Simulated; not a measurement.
Rb$_{3}$AsF$_{6}$:
Space group Fm-3m (No. 225); a = 9.316 Å, b = 9.316 Å, c = 9.316 Å, α = 90.00°, β = 90.00°, γ = 90.00°

| atom | site | symmetry | x | y | z |
|---|---|---|---|---|---|
| Rb | 8c | -43m | 0.2500 | 0.2500 | 0.2500 |
| Rb | 4b | m-3m | 0.5000 | 0.5000 | 0.5000 |
| As | 4a | m-3m | 0.0000 | 0.0000 | 0.0000 |
| F | 24e | 4m.m | 0.0000 | 0.0000 | 0.2198 |
(The calculation used a cell of 10 atoms; values per cell refer to that cell.)

This is the r²SCAN-relaxed structure.

**Question.** All from r²SCAN (plane waves, PAW), unless another level is named. Predict the Bader charges.

**Answer.** Rb +0.89 to +0.93, As +2.03, F -0.79 e.

The workflow started from a Materials Project entry (that database holds measured and hypothetical structures alike); the Crystallography Open Database copy checked does not list it. Whether it is the stable phase at ambient conditions was not checked. Symmetry was held in the r²SCAN relaxation; whether a distortion lowers the energy is not shown.

Potentials: the later of the program's two PAW sets.
